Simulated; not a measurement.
## Lu₂Pt₂O₇ — field gradients at the nuclei

The cell is a computed structure from the Materials Project (it need not be an observed phase), atoms as given.

```cif
data_Lu2Pt2O7
_symmetry_space_group_name_H-M 'Fd-3m:1'
_symmetry_Int_Tables_number 227
_cell_length_a 10.0443
_cell_length_b 10.0443
_cell_length_c 10.0443
_cell_angle_alpha 90.000
_cell_angle_beta 90.000
_cell_angle_gamma 90.000
loop_
_atom_site_label
_atom_site_type_symbol
_atom_site_symmetry_multiplicity
_atom_site_Wyckoff_symbol
_atom_site_fract_x
_atom_site_fract_y
_atom_site_fract_z
Lu Lu 16 c 0.3750 0.3750 0.1250
Pt Pt 16 d 0.1250 0.1250 0.6250
O9 O 48 f 0.4696 0.2500 0.7500
O13 O 8 a 0.7500 0.7500 0.2500
```

One atom of each set is listed; the run and its k-mesh use a cell of 22 atoms with edges of 7.10, 7.10, 7.10 Å.

The numbers come from a DFT calculation (r2SCAN, plane waves and PAW, scalar-relativistic, 500 eV cutoff, Γ-centred 4×4×4 k-points, Fermi–Dirac smearing 0.02 eV).

C_Q = eQV_zz/h, which is 24.18 MHz for Q = 1 b and V_zz = 10²¹ V/m²; η = (V_xx − V_yy)/V_zz.

¹⁷⁶Lu: I = 7, Q = 4970 mb; 17O: I = 5/2, Q = -25.58 mb. Q values from Pyykkö, Mol. Phys. 116, 1328 (2018).

```tsv
site	atoms	first shell	V_zz (10²¹ V/m²)	η	C_Q (MHz)
Lu	4	8 O at 2.17–2.36 Å	-19.94	0.00	-2396
Pt	4	6 O at 2.01 Å	6.31	0.00	–
O9	12	2 Pt at 2.01 Å, 2 Lu at 2.36 Å	-12.03	0.80	7.44
O13	2	4 Lu at 2.17 Å	0.00	–	0
```

An axis of threefold or higher order runs through Lu and Pt, so V_zz lies along it and η is zero. O13 sits on a cubic site, where every gradient vanishes.

Pt has no stable isotope with a ground-state quadrupole moment in the table, so no C_Q is given.

The largest force is 0.3 eV/Å, so the atoms aren't at the calculated equilibrium and relaxing them would move these values. Spin–orbit coupling is left out, which by the program's warning shifts gradients at and beside Pt by some per cent, and by up to a factor of two. With these PAW files V_zz is typically within 2 to 3 % of all-electron values, but misses above 10 % occur on Pt.

Hardware: 1 thread of Arm Neoverse V1 (aarch64; 8 cores open to the job, memory cap 2.5 GiB, no GPU), a shared host with a load of 0.3 a core. Wall time 89 s, CPU time 89 s, peak memory 1.4 GiB.
